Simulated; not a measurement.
KTaF6 in space group P4_2/mcm (No. 132; K on 2b, Ta on 2c, F on 4i, F on 8o) under volume change, the unnamed program at the LDA level (PAW), shape and atoms relaxed at each volume.

```tsv
V (Å³/atom)	E − E(relaxed) (meV/atom)	P (GPa)	gap on the k-mesh (eV)
14.000	15.1	3.94	6.51
14.461	6.2	2.31	6.51
14.923	1.4	1.01	6.51
15.384	0.0	0.00	6.51
15.846	1.2	-0.80	6.51
16.307	4.4	-1.42	6.51
16.769	9.2	-1.87	6.52
```

Question: What does a third-order Birch–Murnaghan fit give for V₀, B₀ and B′?

Answer: V₀ = 15.38 Å³/atom, B₀ = 29.9 GPa, B′ = 7.3.

The workflow started from a Materials Project entry (that database holds measured and hypothetical structures alike); the Crystallography Open Database copy checked does not list it. Whether it is the stable phase at ambient conditions was not checked. The cell was relaxed with LDA under the symmetry of its start; phonons on a q-mesh show weakly imaginary modes. The run is not spin-polarised. Scalar-relativistic: spin–orbit coupling is off unless named, which matters more the heavier the elements.

Potentials: the later of the program's two PAW sets.
